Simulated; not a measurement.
RbZn4As3: relaxation

Input:

```yaml
crystal:
  lattice:
    - [4.14453654, 0.02077531, -0.00673845]
    - [0.02077531, 4.22423224, -0.04643711]
    - [-0.01672826, -0.11527471, 10.01368914]
  atoms:
    - { symbol: Rb, position: [0.991107, 0.994713, 0.498736] }
    - { symbol: Zn, position: [0.066048, 0.427053, 0.170973] }
    - { symbol: Zn, position: [0.487775, 0.988027, 0.16025] }
    - { symbol: Zn, position: [0.983393, 0.475369, 0.825589] }
    - { symbol: Zn, position: [0.515476, 0.026315, 0.825786] }
    - { symbol: As, position: [0.472637, 0.477777, 0.313523] }
    - { symbol: As, position: [0.548195, 0.496402, 0.7089] }
    - { symbol: As, position: [0.035502, 0.962188, 0.984641] }
kpoints:
  mp_grid: { grid: [4, 4, 2], shift: [0.0, 0.5, 0.5] }
magnetization:
  spin_polarized: false
scf:
  occupations: { method: fermi_dirac }
  lower_state_search: "off"
hamiltonian:
  pseudopotentials: { kind: paw }
  xc: r2scan
basis:
  ecutwfc: 500
  fft_grid_basis: typed
relax:
  max_steps: 60
  f_tol: 0.03
output:
  forces: true
  stress: true
  eigenvalues: true
  populations: true
  elf: true
  write_potential: true
  volumetric_format: npy
  dos:
    e_range: [-12, 8]
    de: 0.05
    projected: { site_lists: { As: [As], Rb: [Rb], Zn: [Zn] } }
  bader: false
checkpoint:
  read: saved_state
```

Launch command:

```bash
dft run input.yaml --threads 2 --pin off --max-ram 3584MiB --backend cpu --events-out ev --progress --plain --runs-dir out
```

Origin of the cell: a known structure type with other elements, at an estimated volume, so it need not be a known compound.

The smearing width isn't typed, so it takes its default of 0.1 eV.

The saved state is a converged single point of the same cell.

Steps:

```tsv
step	ΔF (meV/atom)	max force component (eV/Å)	SCF iterations	step was
1	0.0	2.778	7	accepted
2	-114.4	1.269	6	accepted
3	-149.6	0.398	6	accepted
4	-154.5	0.126	6	accepted
5	-154.9	0.025	7	accepted
6	-154.9	0.025	3	accepted
7	-154.9	0.019	6	accepted
8	-154.9	0.018	6	accepted
9	-153.1	0.276	9	rejected
10	-154.9	0.017	8	accepted
11	-154.4	0.160	8	rejected
12	-155.0	0.013	8	accepted
13	-154.9	0.049	8	rejected
14	-155.0	0.011	7	accepted
15	-155.0	0.016	7	accepted
```

Step 1, with forces in eV/Å:

```xyz
8
Lattice="4.145 0.021 -0.007 0.021 4.224 -0.046 -0.017 -0.115 10.014" Properties=species:S:1:pos:R:3:forces:R:3 pbc="T T T" step=1
Rb    4.120    4.165    4.941    0.038   -0.102    0.037
Zn    0.280    1.786    1.692   -2.295    0.236   -1.293
Zn    2.039    4.165    1.556    0.574   -0.594    0.105
Zn    4.072    1.933    8.238    2.778   -0.112    1.903
Zn    2.123    0.027    8.264   -0.262   -0.842    0.761
As    1.964    1.992    3.114    2.030    0.429    0.002
As    2.270    2.027    7.072   -2.673    0.821   -2.368
As    0.151    3.952    9.815   -0.190    0.165    0.852
```

Step 2, with forces in eV/Å:

```xyz
8
Lattice="4.145 0.021 -0.007 0.021 4.224 -0.046 -0.017 -0.115 10.014" Properties=species:S:1:pos:R:3:forces:R:3 pbc="T T T" step=2
Rb    4.142    4.153    4.931    0.083   -0.040    0.005
Zn    0.201    1.820    1.613   -1.269    0.286   -0.375
Zn    2.087    4.150    1.537    0.413   -0.328    0.107
Zn    4.109    1.923    8.337    1.140   -0.035    0.667
Zn    2.081   -0.006    8.340   -0.084   -0.491    0.277
As    2.078    2.032    2.962    1.062    0.228    0.031
As    2.210    2.025    7.043   -1.135    0.356   -0.763
As    0.109    3.950    9.930   -0.210    0.024    0.053
```

Step 3, with forces in eV/Å:

```xyz
8
Lattice="4.145 0.021 -0.007 0.021 4.224 -0.046 -0.017 -0.115 10.014" Properties=species:S:1:pos:R:3:forces:R:3 pbc="T T T" step=3
Rb    4.203    4.142    4.929    0.040   -0.003    0.030
Zn    0.080    1.910    1.602    0.124    0.116   -0.289
Zn    2.144    4.160    1.530   -0.002    0.041   -0.085
Zn    4.155    1.900    8.389    0.282   -0.006    0.099
Zn    2.053   -0.106    8.378    0.065   -0.134    0.004
As    2.176    2.094    2.872   -0.143   -0.104    0.398
As    2.143    1.979    7.032   -0.281    0.074   -0.098
As    0.064    3.969    9.961   -0.083    0.016   -0.057
```

Step 4, with forces in eV/Å:

```xyz
8
Lattice="4.145 0.021 -0.007 0.021 4.224 -0.046 -0.017 -0.115 10.014" Properties=species:S:1:pos:R:3:forces:R:3 pbc="T T T" step=4
Rb    4.219    4.128    4.951   -0.002   -0.018   -0.031
Zn    0.069    2.014    1.544    0.001    0.019    0.084
Zn    2.126    4.148    1.537    0.023   -0.001    0.126
Zn    4.201    1.919    8.393   -0.014    0.005   -0.059
Zn    2.086   -0.164    8.381    0.028    0.000   -0.055
As    2.148    2.050    2.913    0.000   -0.004   -0.104
As    2.130    1.941    7.022    0.010   -0.017    0.055
As    0.041    4.009    9.952   -0.045    0.015   -0.017
```

Step 5, with forces in eV/Å:

```xyz
8
Lattice="4.145 0.021 -0.007 0.021 4.224 -0.046 -0.017 -0.115 10.014" Properties=species:S:1:pos:R:3:forces:R:3 pbc="T T T" step=5
Rb    4.218    4.107    4.942   -0.001   -0.001   -0.002
Zn    0.071    2.038    1.550    0.001    0.003   -0.018
Zn    2.130    4.148    1.559    0.006   -0.004   -0.018
Zn    4.199    1.934    8.384    0.001    0.000    0.012
Zn    2.091   -0.179    8.374    0.004   -0.002    0.013
As    2.148    2.046    2.910    0.003   -0.001    0.020
As    2.128    1.922    7.024    0.005    0.010   -0.025
As    0.033    4.031    9.951   -0.020   -0.005    0.019
```

Step 6, with forces in eV/Å:

```xyz
8
Lattice="4.145 0.021 -0.007 0.021 4.224 -0.046 -0.017 -0.115 10.014" Properties=species:S:1:pos:R:3:forces:R:3 pbc="T T T" step=6
Rb    4.218    4.107    4.942   -0.001   -0.001   -0.002
Zn    0.071    2.038    1.550    0.001    0.003   -0.018
Zn    2.130    4.148    1.559    0.006   -0.004   -0.018
Zn    4.199    1.934    8.384    0.001    0.000    0.012
Zn    2.091   -0.179    8.374    0.004   -0.002    0.013
As    2.148    2.046    2.910    0.003   -0.001    0.020
As    2.128    1.922    7.024    0.005    0.010   -0.025
As    0.033    4.031    9.951   -0.020   -0.005    0.019
```

Step 7, with forces in eV/Å:

```xyz
8
Lattice="4.145 0.021 -0.007 0.021 4.224 -0.046 -0.017 -0.115 10.014" Properties=species:S:1:pos:R:3:forces:R:3 pbc="T T T" step=7
Rb    4.219    4.107    4.941   -0.001   -0.001   -0.003
Zn    0.072    2.038    1.549    0.003   -0.002   -0.004
Zn    2.128    4.145    1.558    0.004    0.000   -0.004
Zn    4.202    1.934    8.384   -0.001    0.002    0.002
Zn    2.090   -0.176    8.375    0.003    0.000    0.003
As    2.149    2.043    2.911    0.003    0.002    0.003
As    2.131    1.925    7.021    0.008    0.000    0.004
As    0.029    4.030    9.954   -0.019   -0.002   -0.002
```

Step 8, with forces in eV/Å:

```xyz
8
Lattice="4.145 0.021 -0.007 0.021 4.224 -0.046 -0.017 -0.115 10.014" Properties=species:S:1:pos:R:3:forces:R:3 pbc="T T T" step=8
Rb    4.222    4.107    4.940    0.001    0.001    0.000
Zn    0.075    2.038    1.547    0.004   -0.004    0.008
Zn    2.123    4.144    1.557    0.000    0.003    0.008
Zn    4.206    1.934    8.385   -0.002    0.002   -0.005
Zn    2.085   -0.175    8.377    0.001    0.002   -0.008
As    2.154    2.042    2.911    0.005    0.002   -0.008
As    2.136    1.927    7.021    0.009   -0.006    0.016
As    0.017    4.029    9.955   -0.018    0.000   -0.011
```

Step 10, with forces in eV/Å:

```xyz
8
Lattice="4.145 0.021 -0.007 0.021 4.224 -0.046 -0.017 -0.115 10.014" Properties=species:S:1:pos:R:3:forces:R:3 pbc="T T T" step=10
Rb    4.224    4.106    4.939    0.002    0.002    0.002
Zn    0.079    2.037    1.546    0.003   -0.002    0.011
Zn    2.119    4.144    1.557   -0.001    0.002    0.010
Zn    4.209    1.934    8.387    0.000    0.000   -0.007
Zn    2.080   -0.175    8.377    0.000    0.002   -0.009
As    2.158    2.043    2.910    0.006    0.000   -0.009
As    2.140    1.927    7.023    0.007   -0.006    0.011
As    0.008    4.028    9.955   -0.017    0.001   -0.008
```

Step 15, with forces in eV/Å:

```xyz
8
Lattice="4.145 0.021 -0.007 0.021 4.224 -0.046 -0.017 -0.115 10.014" Properties=species:S:1:pos:R:3:forces:R:3 pbc="T T T" step=15
Rb    4.242    4.108    4.939    0.001    0.000    0.000
Zn    0.097    2.037    1.541   -0.002    0.001    0.008
Zn    2.093    4.146    1.557   -0.001    0.000    0.010
Zn    4.226    1.935    8.392   -0.001    0.000   -0.008
Zn    2.053   -0.176    8.376    0.000   -0.002   -0.009
As    2.181    2.045    2.906   -0.003   -0.002   -0.005
As    2.162    1.925    7.026   -0.006    0.003    0.016
As   -0.036    4.028    9.955    0.012    0.000   -0.013
```

```
Free energy lowered by                                                                 : 155.0 meV/atom
Final pressure                                                                         : 0.54 GPa
Relaxation steps listed                                                                : 15
Formation energy (elements under the same functional, gases as molecules, uncorrected) : -0.386 eV/atom
```

Caveats: the SCF threshold is looser than advised for a stress.

It ran for 7.4 min on 2 threads of Arm Neoverse V1, on a shared host, peak memory 0.88 GiB, from a saved density.
